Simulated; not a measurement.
C$_{2}$H as a free-standing sheet: computed properties

C2H:
```xyz
6
Lattice="2.5308 0.0000 0.0000 -1.2654 2.1917 0.0000 0.0000 0.0000 36.0000" Properties=species:S:1:pos:R:3 pbc="T T F"
C      1.2654     0.7306    16.7338
C      0.0000     0.0000    17.2204
C      0.0000     0.0000    18.7796
C      0.0000     1.4612    19.2662
H      1.2654     0.7306    15.6251
H      0.0000     1.4612    20.3749
```
Free-standing layer in the xy plane with vacuum along z and no interaction between images.

Method: DFT-PBE with PAW potentials. Lattice and atoms are relaxed at this level; other levels are named.

### Structure

```yaml
In-plane lattice: a = 2.531 Å
distance_between_the_outermost_nuclei: 4.75 Å
```

### Electronic structure

```yaml
band_gap: 3.04 eV (direct)
valence_band_maximum: at Γ
conduction_band_minimum: at Γ
Ionisation potential (Kohn–Sham): 4.11 eV
Electron affinity (Kohn–Sham): 1.08 eV
Electron effective mass, in the valley at Γ: 1.0 mₑ
Hole effective mass, in the valley at Γ: "band 1: 0.77 mₑ; band 2: 0.27 mₑ"
```

Space group P-3m1 (diamond (111) sheet of 2 bilayers). The layer was typed in or built on a layer type; whether it exists free-standing was not checked. The cell was relaxed with PBE under the symmetry of its start; whether a distortion lowers the energy is not shown.

Potentials: the later of the program's two PAW sets.
